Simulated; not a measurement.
InP:
```yaml
crystal:
  lattice:
    - [0.00000, 2.93934, 2.93934]
    - [2.93934, 0.00000, 2.93934]
    - [2.93934, 2.93934, 0.00000]
  atoms:
    - { symbol: In, position: [0.00000, 0.00000, 0.00000] }
    - { symbol: P, position: [0.75000, 0.75000, 0.75000] }
```

Relaxed with PBEsol.

### Question
Decompose the optical modes at the zone centre into irreducible representations, and say which are infrared and Raman allowed.

### Answer
Point group -43m: Γ_opt = T2. Infrared: T2. Raman: T2.

### Question
Assign frequencies (DFPT, PBEsol (plane waves, PAW); without the LO–TO term).

### Answer
T2 296 cm⁻¹.

Space group F-43m (zinc blende). Symmetry was held in the PBEsol relaxation; of distortions, only those at the zone centre were tested.

Potentials: the earlier of the program's two PAW sets. The files were generated under PBE; for other functionals the program regenerates the frozen cores, and for LDA and PBEsol the local potential too.
